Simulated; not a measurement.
Data:

Ti2AlC:
```cif
data_C2Al2Ti4
_chemical_formula_sum 'Ti4 Al2 C2'
_space_group_name_H-M_alt 'P63/mmc'
_space_group_IT_number 194
_space_group_name_Hall '-P 6c 2c'
_cell_length_a 3.03739
_cell_length_b 3.03739
_cell_length_c 13.63066
_cell_angle_alpha 90.000
_cell_angle_beta 90.000
_cell_angle_gamma 120.000
loop_
_atom_site_label
_atom_site_type_symbol
_atom_site_symmetry_multiplicity
_atom_site_Wyckoff_symbol
_atom_site_fract_x
_atom_site_fract_y
_atom_site_fract_z
_atom_site_occupancy
Ti1 Ti 4 f 0.33333 0.66667 0.08335 1
Al1 Al 2 d 0.66667 0.33333 0.25000 1
C1 C 2 a 0.00000 0.00000 0.00000 1
```

This is the PBEsol-relaxed structure.

### Question
All from DFT-PBEsol with PAW potentials, unless another level is named. Predict the electronic character.

### Answer
metallic (no gap).

### Question
Next, the formation energy from the elements (no fitted shifts)?

### Answer
-754 meV/atom.

### Question
Next, the density of states at the Fermi level?

### Answer
0.32 states/eV per atom (mean over ±0.08 eV).

Space group P6_3/mmc. The first step of the workflow began from a Materials Project structure, measured or hypothetical; the Crystallography Open Database copy checked does not list it. Whether it is the stable phase at ambient conditions was not checked. The cell was relaxed with PBEsol under the symmetry of its start; its stability against distortions is not shown here. No spin polarisation was allowed. The references are the lowest solids computed at this level, not always the standard phases.

Potentials: the earlier of the program's two PAW sets. The files were generated under PBE; for other functionals the program regenerates the frozen cores, and for LDA and PBEsol the local potential too.
